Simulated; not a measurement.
**How the vibrations of B2W change with volume**

Computed with DFT LDA, scalar-relativistic, plane waves, PAW. Settings: 420 eV plane-wave cutoff, Γ-centred 18×18×12 mesh, Fermi-Dirac smearing of 0.15 eV. No spin polarisation. Phonons by linear response, acoustic sum rule imposed.

Relaxed structure:
Space group P6/mmm (No. 191). a = 2.987 Å, b = 2.987 Å, c = 3.310 Å, α = 90.00°, β = 90.00°, γ = 120.00°
```json
{"atom": "B", "site": "2d", "symmetry": "-6m2", "x": "0.3333", "y": "0.6667", "z": "0.5000"}
{"atom": "W", "site": "1a", "symmetry": "6/mmm", "x": "0.0000", "y": "0.0000", "z": "0.0000"}
```

In a metal, frequencies depend on the k mesh and the smearing, soft modes most. Spin–orbit coupling is left out, which can shift energies with elements as heavy as these.

Cells at 0.98 and 1.02 times the equilibrium volume were relaxed in shape and atoms as far as symmetry leaves them free; γ = −d ln ν / d ln V, modes matched by rank.

Q: Give the optical frequencies at Γ (cm⁻¹) at the three volumes and the mode Grüneisen parameters.

A:
```
0.98 V    V  1.02 V     γ  degeneracy
   254  234     215  4.18           2
   465  441     419  2.62           1
   539  522     506  1.56           1
   898  875     852  1.32           2
```

Q: What pressures hold the two strained cells, and what bulk modulus follows?

A: 7.36 GPa at 0.98 V and -6.63 GPa at 1.02 V, so B = −dP/d ln V ≈ 350 GPa.

Wall-clock times, where recorded: LDA fixed-volume relaxation (2 runs, 3 atoms), 11 to 12 s each; LDA cell relaxation (3 atoms), 34 s; LDA phonon run (3 runs), 43 to 90 s each. They ran on one thread of various Arm Neoverse and Intel Xeon processors. This isn't a like-for-like benchmark. The hosts were shared, so the times are rough. The program was a development build.
